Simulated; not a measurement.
K2S:
```cif
data_K8S4
_chemical_formula_sum 'K8 S4'
_space_group_name_H-M_alt 'Fm-3m'
_space_group_IT_number 225
_space_group_name_Hall '-F 4 2 3'
_cell_length_a 7.40625
_cell_length_b 7.40625
_cell_length_c 7.40625
_cell_angle_alpha 90.000
_cell_angle_beta 90.000
_cell_angle_gamma 90.000
loop_
_atom_site_label
_atom_site_type_symbol
_atom_site_symmetry_multiplicity
_atom_site_Wyckoff_symbol
_atom_site_fract_x
_atom_site_fract_y
_atom_site_fract_z
_atom_site_occupancy
K1 K 8 c 0.25000 0.25000 0.25000 1
S1 S 4 a 0.00000 0.00000 0.00000 1
```
(The calculation used a cell of 3 atoms; values per cell refer to that cell.)

Relaxed with r²SCAN.

### Question
Give the optical modes at the zone centre with their infrared activity from DFPT, the unnamed program at the r²SCAN level (PAW).

### Answer
Transverse frequencies, without the LO–TO term; a row sums one degenerate level.

| ω (cm⁻¹) | degeneracy | IR ((D/Å)²/amu) | activity | symmetry |
|---|---|---|---|---|
| 127 | 3 | 0.00 | IR-inactive | T2g |
| 169 | 3 | 11.35 | IR | T1u |

### Question
How high does the top mode go among those that the LO–TO term moves?

### Answer
236 cm⁻¹ for q along x.

The r²SCAN relaxation kept the symmetry of its start; of distortions, only those at the zone centre were tested.

Potentials: the later of the program's two PAW sets.
